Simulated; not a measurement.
One stationary structure of SnO2. Space group Pa-3 (No. 205). Method: PBE (plane waves to 420 eV, PAW, scalar-relativistic).

```xyz
12
Lattice="5.1693 0.0000 0.0000 0.0000 5.1693 0.0000 0.0000 0.0000 5.1693" Properties=species:S:1:pos:R:3 pbc="T T T"
Sn     0.0000     0.0000     0.0000
Sn     2.5847     2.5847     0.0000
Sn     0.0000     2.5847     2.5847
Sn     2.5847     0.0000     2.5847
O      1.7528     1.7528     1.7528
O      4.3374     0.8319     3.4166
O      3.4166     4.3374     0.8319
O      0.8319     3.4166     4.3374
O      3.4166     3.4166     3.4166
O      0.8319     4.3374     1.7528
O      1.7528     0.8319     4.3374
O      4.3374     1.7528     0.8319
```

```yaml
volume_per_atom: 11.51 Å³
shortest_distances: O–Sn 2.11 Å; O–O 2.74 Å
k-mesh: 5×5×5
```

No spin polarisation in the result.

The run could not lose the symmetry of its start.

The first start was generated by placing the elements on the sites of a structure type. Materials Project lists a structure of SnO2 in the same space group, Pa-3 (No. 205); the sites were not compared with it, nor with measured phases. Known forms of SnO2 include space group No. 136.
